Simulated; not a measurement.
Here is the system:

TaGa3:
```yaml
crystal:
  lattice:
    - [3.97663, 0.00000, 0.00000]
    - [0.00000, 3.97663, 0.00000]
    - [0.00000, 0.00000, 3.97663]
  atoms:
    - { symbol: Ga, position: [0.00000, 0.50000, 0.50000] }
    - { symbol: Ga, position: [0.50000, 0.50000, 0.00000] }
    - { symbol: Ga, position: [0.50000, 0.00000, 0.50000] }
    - { symbol: Ta, position: [0.00000, 0.00000, 0.00000] }
```

This is the PBEsol-relaxed structure.

Task: All from plane-wave PAW PBEsol, unless another level is named. Estimate the bulk modulus (Birch–Murnaghan fit).

Result: 126 GPa.

Task: Predict the highest zone-centre frequency.

Result: 205 cm^-1.

Space group Pm-3m (Cu3Au type). A made-up cell: these elements were put on the sites of a structure type; neither database checked (COD, Materials Project) lists it. COD files the formula under space group No. 139, so this cell is another polymorph or a model. Whether it is the stable phase at ambient conditions was not checked. The cell was relaxed with PBEsol under the symmetry of its start. At this level the phase is mechanically unstable. No spin polarisation was allowed. As this level gives no gap, phonon frequencies hold no LO–TO term and depend on the k-mesh and smearing (Fermi–Dirac, 0.1 eV here). Scalar-relativistic: spin–orbit coupling is off unless named, which matters more the heavier the elements.

Potentials: the earlier of the program's two PAW sets. The files were generated under PBE; for other functionals the program regenerates the frozen cores, and for LDA and PBEsol the local potential too.
